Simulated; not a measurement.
An unnamed-code run. Input:

Unnamed-code input:
```yaml
crystal:
  lattice:
    - [4.0583919277, 0.0, 0.0]
    - [-2.0291959638, 3.5146705079, 0.0]
    - [0.0, 0.0, 6.8918623168]
  atoms:
    - { symbol: Eu, position: [0.0, 0.0, 0.0] }
    - { symbol: Zn, position: [0.6666666667, 0.3333333333, 0.3663699643] }
    - { symbol: Zn, position: [0.3333333333, 0.6666666667, 0.6336300357] }
    - { symbol: P, position: [0.6666666667, 0.3333333333, 0.7305658318] }
    - { symbol: P, position: [0.3333333333, 0.6666666667, 0.2694341682] }
kpoints:
  mp_grid: { grid: [12, 12, 6] }
hamiltonian:
  xc: r2scan
  pseudopotentials: { kind: paw }
magnetization: { spin_polarized: true }
scf:
  occupations: { method: gaussian, width: 0.05 }
relax:
  f_tol: 0.01
  max_steps: 60
  cell: { stress_tol: 0.015 }
output: { eigenvalues: true, populations: true }
```

Output (shortened):

```
Relaxation: its limit of steps is 60 (relax.max_steps)
Eu: projections on atomic orbitals take those of the free atom [Kr 4d10] 4f7 5s2 5p6 5d0 6s2, of charge +0.00 (hamiltonian.pseudopotentials.projection_atoms) …
Pseudopotentials: kind: paw
Pseudopotential: Eu, paw, valence charge 17
Pseudopotential: Zn, paw, valence charge 12
Pseudopotential: P, paw, valence charge 5
Functional definition: r2SCAN
Crystal: 5 atoms, lattice volume = 98.305 Å³
Basis set: ecut = 500 eV, 2515 PW (Γ), exchange–correlation on 120×120×216 points (64 copies of the dense FFT grid, shifted against one another)
Bands: 35, of which v1, the nominal top of the filled ones, is band 26 counted from 1 (25 counted from 0)
Symmetry: 12 space group operations
Space group: P-3m1 (ITA 164), of the structure as read, at distance tolerance 4.6e-5 Å
k-points: 100 of 864
PAW frozen core: Eu, regenerated for the run's functional
PAW frozen core: Zn, regenerated for the run's functional
PAW frozen core: P, regenerated for the run's functional
Initial density: superposition of atomic densities (chi_scale 0.1, normalization cell)
Initial wavefunctions: pseudopotential atomic-orbital guess
Eigensolver: davidson
Functional: x = r2scan, c = r2scan; τ floored in thin density (d = 2e-4 eV/Å³)
Mixer restart at iter 1: flushing history
all-band conjugate gradients solve this SCF's bands
spin=Collinear: Kerker preconditioning applied to the charge; magnetization (m = ρ↑ − ρ↓) channel mixes plain (no charge-response kernel on spin).
Mixer restart at iter 5: flushing history
SCF 1 converged in 20 iterations: F = -16954.212112 eV  dr2 = 1.17e-8
relax step   1: F+E_penalty+E_count = -16954.21211225 eV  Δ(F+E_penalty+E_count) = +0.000e0 eV  max|allowed force component| = 7.636e-3 eV/Å  Δτ_max = 0.0000 Å  P = +0.015 GPa  Ω = 98.305 Å³  (20 SCF iters, dr2 threshold 1.00e-7 eV, accepted)
density extrapolation: transplant  |δρ|_rms = 1.825e-1 e/Å³  SAD shift = 1.888e-3 e/Å³
Crystal: 5 atoms, lattice volume = 98.320 Å³
Initial density: handed on by an earlier stage of this run
Initial wavefunctions: those handed on with the density
spin=Collinear: Kerker preconditioning applied to the charge; magnetization (m = ρ↑ − ρ↓) channel mixes plain (no charge-response kernel on spin).
SCF 2 converged in 10 iterations: F = -16954.212117 eV  dr2 = 3.03e-10
relax step   2: F+E_penalty+E_count = -16954.21211657 eV  Δ(F+E_penalty+E_count) = -4.327e-6 eV  max|allowed force component| = 4.418e-3 eV/Å  Δτ_max = 0.0008 Å  P = +0.005 GPa  Ω = 98.320 Å³  energy of the carried Pulay correction = -4.906e-6 eV  (10 SCF …
density extrapolation: transplant  |δρ|_rms = 1.825e-1 e/Å³  SAD shift = 2.230e-3 e/Å³
Crystal: 5 atoms, lattice volume = 98.325 Å³
spin=Collinear: Kerker preconditioning applied to the charge; magnetization (m = ρ↑ − ρ↓) channel mixes plain (no charge-response kernel on spin).
SCF 3 converged in 11 iterations: F = -16954.212121 eV  dr2 = 2.89e-10
relax step   3: F+E_penalty+E_count = -16954.21212084 eV  Δ(F+E_penalty+E_count) = -4.264e-6 eV  max|allowed force component| = 1.761e-4 eV/Å  Δτ_max = 0.0009 Å  P =  0.000 GPa  Ω = 98.325 Å³  energy of the carried Pulay correction = -6.521e-6 eV  (11 SCF …
Crystal: 5 atoms, lattice volume = 98.325 Å³
Initial wavefunctions: pseudopotential atomic-orbital guess (no wavefunctions were taken with the density)
spin=Collinear: Kerker preconditioning applied to the charge; magnetization (m = ρ↑ − ρ↓) channel mixes plain (no charge-response kernel on spin).
SCF 4 converged in 15 iterations: F = -16954.212126 eV  dr2 = 2.40e-12
relax step   4: F+E_penalty+E_count = -16954.21212632 eV  Δ(F+E_penalty+E_count) = -5.480e-6 eV  max|allowed force component| = 1.740e-4 eV/Å  Δτ_max = 0.0000 Å  P = +0.000 GPa  Ω = 98.325 Å³  stress off target by 4.52e-3 GPa  SCF on the basis re-selected at …
the relaxation's final electronic state is not compared with the one that a single-point calculation of its input finds at the relaxed geometry …
SCF converged after 15 iterations
Stability not checked (another_mixer)
Magnetization: 7.0000 μB (29.0000 up, 22.0000 down)
Absolute magnetization: 7.1643 μB (∫|ρ↑−ρ↓|, with the PAW one-centre terms)
Spin contamination: 0.0228 ħ² per cell (⟨S²⟩ above its minimum at these occupations)
Per-site moments (μB) at R_I (Å): [(6.790353336354391, 1.2332315922031252), (0.0007016800912756572, 1.0054151729527667), (0.0007016800912756978, 1.0054151729527665), (-0.025870038227810577, 1.0054151729527665), (-0.02587003822781086, 1.0054151729527667)]
Free energy (F): -16954.212126 eV
Harris-Foulkes:  -16954.212126 eV  (|F-HF|=3.64e-12)
Internal energy: -16954.211172 eV  (E = F + TS)
E sigma→0 (E₀):  -16954.211649 eV
Entropy (-TS):   -0.000955 eV (-0.191 meV/atom)
Fermi energy:    10.542870 eV
--- Per-component energies (eV) ---
  E_band       = 81.179132
  E_kinetic    = 756.680935
  E_local      = -5620.245196  (includes V_loc(G=0)·N_el)
  E_nonlocal   = 1769.216554
  E_hartree    = 2333.892772
  E_xc         = -539.151284
  E_vxc        = -467.458429  (∫ρ·V_xc dr)
  E_paw        = -11254.521164  (= ΣΔE_a)
  E_vpaw       = -1049.616310  (= ΣTr[D̂ρ^β])
  E_aug_tail   = -0.000099  (compensation charges beyond the density's cutoff)
  E_vtau       = 24.816062  (kinetic-family band-sum trace: ∫τ·v_τ [+ j·A + Jᵃ·Aᵃ] dr)
  E_ewald      = -4399.817511
  E_core_change = -0.266178  (= ΣΔE_core)
  E_smearing   = -0.000955  (= −TS)
  E_closure    =  0.000000  (closes the sum)
  Σ components = -16954.212126   (vs F -16954.212126, Δ=0.00e0)
--- Forces (eV/Å), atoms counted from 1 ---
  atom   1  Eu     0.00000000     0.00000000     0.00000000
  atom   2  Zn     0.00000000     0.00000000    -0.00012628
  atom   3  Zn     0.00000000     0.00000000     0.00012628
  atom   4  P      0.00000000     0.00000000    -0.00017404
  atom   5  P      0.00000000     0.00000000     0.00017404
  max |Σ_I F_I| component: 3.70e-17 eV/Å
--- Stress (GPa, compression-positive) ---
       -0.002202       0.000000       0.000000
        0.000000      -0.002202       0.000000
        0.000000       0.000000       0.004517
  P = ⅓ Tr σ = 0.0000 GPa (0.000 kbar)
  The stress holds the Pulay correction. Without it, at fixed plane waves, as pw.x and ABINIT print it: P = -0.0522 GPa
  The stress includes an estimate of the error left by incomplete SCF convergence (largest component 0.0000 GPa).
--- Band table (eV; the first three rows and the last of 200) ---
  k-point 0 ↑: bands = ["-32.1637", "-10.4994", "-10.2715", "-10.2715", "-2.5357", "-1.0483", "2.1021", "2.1021", "2.1710", "2.1710", "2.4231", "2.4231", "2.5069", "2.5345", "2.6707", "2.6707", "4.2870", "8.1285", "8.1285", "9.1667", "9.2601", "9.2601", …
  k-point 1 ↑: bands = ["-32.1637", "-10.5002", "-10.2715", "-10.2715", "-2.4661", "-1.1522", "2.0992", "2.0992", "2.1737", "2.1737", "2.4001", "2.4251", "2.4251", "2.5495", "2.6685", "2.6685", "4.5779", "8.1903", "8.1903", "8.7844", "9.1725", "9.1725", …
  k-point 2 ↑: bands = ["-32.1637", "-10.5017", "-10.2715", "-10.2715", "-2.2837", "-1.4018", "2.0937", "2.0937", "2.1788", "2.1788", "2.2637", "2.4292", "2.4292", "2.5522", "2.6642", "2.6642", "5.2139", "7.9737", "8.3670", "8.3670", "8.9382", "8.9382", …
  k-point 99 ↓: bands = ["-28.4864", "-7.9219", "-7.9219", "-7.7930", "-0.9228", "-0.9228", "2.2955", "2.2955", "2.2983", "2.3419", "2.3517", "2.4362", "2.4362", "2.5825", "2.8520", "2.8520", "4.6302", "4.6302", "5.8057", "6.8695", "7.6459", "7.6459", …
  band table: 35 of 35 bands, residual norms ≤ 1.0e-3 eV
--- Relaxed structure (3 steps of the walk, 3 accepted, 1 SCFs on fresh bases) ---
  F+E_penalty+E_count = -16954.21212632 eV   max|allowed force component| = 1.740e-4 eV/Å   (the final SCF, on the basis selected at the relaxed cell)
to start a new deck from the relaxed geometry:
  cell:  # Å, volume = 98.3247 Å³
    - [4.059011668188712, -2.8872028508681853e-11, 0.0]
    - [-2.029505834069352, 3.5152072189233126, 0.0]
    - [0.0, 0.0, 6.89114236429445]
  atoms:
    - { symbol: Eu, position: [0.0, 0.0, 0.0] }
    - { symbol: Zn, position: [0.6666666666666665, 0.3333333333333333, 0.36661484657543386] }
    - { symbol: Zn, position: [0.33333333333333326, 0.6666666666666666, 0.6333851534245662] }
    - { symbol: P, position: [0.6666666666666665, 0.3333333333333333, 0.7306129848084673] }
    - { symbol: P, position: [0.33333333333333326, 0.6666666666666666, 0.26938701519153263] }
--- Löwdin populations: 5 sites ---
  site symbol       q [e]    m [muB]
     0     Eu     17.0955     7.0654
     1     Zn     10.7050     0.0027
     2     Zn     10.7050     0.0027
     3      P      6.0142    -0.0472
     4      P      6.0142    -0.0472
  spilling = 0.009135 (of n_electrons = 51.000000)
```

Cost: around 7 core-minutes (rough) on shared cores.

The workflow started from a Materials Project entry (that database holds measured and hypothetical structures alike); the Crystallography Open Database copy checked does not list it. Whether it is the stable phase at ambient conditions was not checked. The r²SCAN relaxation kept the symmetry of its start; whether a distortion lowers the energy is not shown. The run started spin-polarised, from site moments left out of the input above, and ended ferromagnetic, the only order run, not a proven ground state. The cell computed holds one magnetic atom, so no antiferromagnetic order was within reach. The 4f shell is in the valence, and the state reached may lie above the lowest one. No Hubbard U is applied. Spin–orbit coupling is left out wherever it is not named.

Potentials: the later of the program's two PAW sets.

The unnamed code is a plane-wave DFT program.
